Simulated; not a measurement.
Equation of state of SrCd$_{2}$Ge$_{2}$

A database entry relaxed whole under r2SCAN (I4/mmm):

```xyz
5
Lattice="-2.2655 2.2655 5.8266 2.2655 -2.2655 5.8266 2.2655 2.2655 -5.8266" Properties=species:S:1:pos:R:3 pbc="T T T"
Sr    0.0000    0.0000    0.0000
Cd    0.0000    2.2655    2.9133
Cd    2.2655    0.0000    2.9133
Ge    0.0000    0.0000    4.5617
Ge    0.0000    0.0000    7.0915
```

The cell was scaled uniformly, its shape held, and the atoms relaxed at each volume with plane-wave PAW DFT (r2SCAN, 500 eV, 10×10×10 Γ-centred mesh, fermi-dirac occupations of width 0.100 eV; no spin, no spin-orbit coupling). One row is withheld.

```
volume (Å³/atom)  energy over the lowest (meV/atom)  pressure (GPa)
          22.489                               16.5            3.88
          22.967                                7.1            2.45
          23.446                                1.7            1.16
          23.924                                0.0            0.02
          24.403                                1.5           -1.01
          24.881                                  ?               ?
          25.360                               13.0           -2.75
```

Question: Fit the pressures of the other rows to the third-order Birch-Murnaghan form.

Answer: With f = [(V₀/V)^(2/3) − 1]/2 and P = 3B₀f(1 + 2f)^(5/2)[1 + 3(B₀′ − 4)f/2], least squares gives V₀ = 23.93 Å³ an atom, B₀ = 54.1 GPa and B₀′ = 4.5; the rows miss the fit by less than 0.01 GPa. The slope of the energies differs from these pressures by less than 0.05 GPa.

Question: What does the withheld row hold?

Answer: The fit gives -1.93 GPa at 24.881 Å³; the run gave -1.93 GPa and 5.9 meV an atom.

Caveats: the shape of the cell was held, so B₀ is an upper bound where the axes differ in stiffness; 0 K, fixed nuclei; the symmetry was kept, and this need not be the phase that is stable at 0 K; one mesh for all volumes; pressure is positive in compression.

Time and hardware: 8 timed runs behind this (inputs of 5 atoms) took 1.9 to 2.1 min of wall time each (median 1.9 min), on 2 threads of Arm Neoverse V1. Launch command: `dft run input.yaml --threads 2 --pin off --max-ram 5632MiB --backend cpu --events-out ev --progress --plain --runs-dir out`. The hosts were shared, and the program was a development build.
